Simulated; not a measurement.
The end point of a relaxation of GaSb. Method: r2SCAN (plane waves to 500 eV, PAW, scalar-relativistic).

```cif
data_GaSb
_chemical_formula_sum 'Ga1 Sb1'
_space_group_name_H-M_alt 'P 1'
_space_group_IT_number 1
_cell_length_a 4.17153
_cell_length_b 4.17153
_cell_length_c 4.17153
_cell_angle_alpha 98.178
_cell_angle_beta 98.178
_cell_angle_gamma 135.684
loop_
_space_group_symop_operation_xyz
  'x, y, z'
loop_
_atom_site_label
_atom_site_type_symbol
_atom_site_fract_x
_atom_site_fract_y
_atom_site_fract_z
_atom_site_occupancy
Ga1 Ga 0.00000 0.00000 0.00000 1
Sb1 Sb 0.75000 0.25000 0.50000 1
```

Problem. Find the space group and the Wyckoff positions (tolerance 0.01 Å).

Solution. Space group I-4m2 (No. 119); a = b = 5.4637 Å, c = 3.1467 Å, α = β = γ = 90.00°

```tsv
atom	site	symmetry	x	y	z
Ga	2a	-4m2	0.0000	0.0000	0.0000
Sb	2d	-4m2	0.5000	0.0000	0.2500
```

Problem. Give the shortest distances between elements (the closest pairs, up to four, under 3.6 Å).

Solution. Ga–Sb 2.84 Å; Ga–Ga 3.15 Å; Sb–Sb 3.15 Å.

| Item | Result |
|---|---|
| Volume per atom | 23.48 Å³ |
| Density | 6.77 g/cm³ |
| Band gap | zero (metallic) |
| Density of states at the Fermi level | about 0.36 states/eV/atom (0.05 eV Fermi–Dirac broadening, 17×17×17 k-mesh) |

No spin polarisation in the result.

The run could not lose the symmetry of its start.

The first start was generated by placing the elements on the sites of a structure type. Materials Project lists a structure of GaSb in the same space group, I-4m2 (No. 119); the sites were not compared with it, nor with measured phases. Known forms of GaSb include space group No. 216.
